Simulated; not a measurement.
ZrSe2 (CdI2 type, P-3m1), a = 3.7975 Å, b = 3.7975 Å, c = 6.2619 Å, α = 90.00°, β = 90.00°, γ = 120.00°.

This is the r²SCAN+D4-relaxed structure.

All from r²SCAN+D4 in a plane-wave PAW code, unless another level is named. Predict the gap with spin–orbit coupling.

0.56 eV.

Predict the band gap.

0.70 eV (indirect).

Predict the Z2 indices of the occupied bands with spin–orbit coupling.

0;(000).

The r²SCAN+D4 relaxation kept the symmetry of its start; phonons on a q-mesh show no instability. The run is not spin-polarised. Spin–orbit coupling is left out wherever it is not named.

Potentials: the later of the program's two PAW sets.
